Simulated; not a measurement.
CaF2:
Space group Pnma (No. 62); a = 5.929 Å, b = 3.564 Å, c = 6.974 Å, α = β = γ = 90.00°

| atom | site | symmetry | x | y | z |
|---|---|---|---|---|---|
| Ca | 4c | .m. | 0.2492 | 0.2500 | 0.8889 |
| F | 4c | .m. | 0.4789 | 0.2500 | 0.1646 |
| F | 4c | .m. | 0.1427 | 0.7500 | 0.0739 |

Relaxed at zero pressure with the unnamed program at the r²SCAN level (PAW).

**Question.** The volume is raised by 3 % and shape and atoms relax at that volume. What pressure results, and how do the axes share the change?

**Answer.** -2.3 GPa; a 0.9 %, b 1.3 %, c 0.8 %; the energy rises by 3 meV/atom.

**Question.** The gap sampled on the k-mesh is 8.72 eV before. And after?

**Answer.** 8.49 eV.

**Question.** Give the new structure.

**Answer.** 
Space group Pnma (No. 62); a = 5.980 Å, b = 3.609 Å, c = 7.033 Å, α = β = γ = 90.00°

```
atom  site  symmetry       x       y       z
----  ----  --------  ------  ------  ------
Ca      4c       .m.  0.2503  0.2500  0.8923
F       4c       .m.  0.4827  0.2500  0.1620
F       4c       .m.  0.1418  0.7500  0.0760
```

The phase is kept; no other phase was compared at this pressure.

The first step of the workflow began from a Materials Project structure, measured or hypothetical; the Crystallography Open Database copy checked does not list it. It is not the phase usual at ambient conditions (space group No. 225). Symmetry was held in the r²SCAN relaxation; its stability against distortions is not shown here.

Potentials: the earlier of the program's two PAW sets. The files were generated under PBE; for other functionals the program regenerates the frozen cores, and for LDA and PBEsol the local potential too.
